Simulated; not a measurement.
hypothetical Zr (diamond)

```
CELL_PARAMETERS angstrom
      0.00000     3.13913     3.13913
      3.13913     0.00000     3.13913
      3.13913     3.13913     0.00000
ATOMIC_POSITIONS crystal
  Zr 0.25000 0.25000 0.25000
  Zr 0.00000 0.00000 0.00000
```

The volume is varied about the relaxed value V₀ at fixed cell shape. Symmetry pins the atoms to their sites.

Method: PBE (plane waves to 420 eV, PAW, scalar-relativistic). k mesh 13×13×13 (Γ-centred), Fermi-Dirac smearing 0.05 eV. Energies are smeared free energies. Compression counts positive. Left out: 3 of 13 points, with atoms too close for the PAW data. Zr is run without spin polarisation. Zr was placed on the diamond prototype; in this space group it isn't among the measured cells at hand, so it is a hypothetical phase, unless it forms under other conditions; the measured ambient cells at hand have space group No. 194 or 229. Zr was relaxed with its symmetry unable to fall. ΔE is measured from the relaxed starting cell. The last digit holds for this mesh only.

```csv
V (Å³/atom),ΔE (meV/atom)
28.459,withheld
29.284,10.6
30.108,2.6
30.933,0.0
31.758,2.5
32.583,9.6
33.408,20.7
34.233,35.0
35.058,52.0
35.883,71.1
```

**Question.** Fit a third-order Birch-Murnaghan form (E₀, V₀, B₀, B₀′ free) to the given rows and predict ΔE at V = 28.459.

**Answer.** Least squares on the 9 given rows: ΔE = E₀ + (9V₀B₀/16)·y²·[2 + (B₀′ − 4)y], y = (V₀/V)^(2/3) − 1, with V₀ = 30.889 Å³/atom, B₀ = 37.53 GPa (160.2 GPa = 1 eV/Å³; the term in eV is multiplied by 1000), B₀′ = 4.66, E₀ = -0.07 meV/atom; root-mean-square residual 0.15 meV/atom. At 28.459 the fit gives 26.1 meV/atom; the calculation gives 24.7 meV/atom, so the extrapolation is off by 1.4 (+5.7 %). For the pressure the fit gives 3.7 GPa against the computed 3.4 GPa.

(Under strain, the slope of the energy per volume gives the stress and its curvature an elastic modulus.)
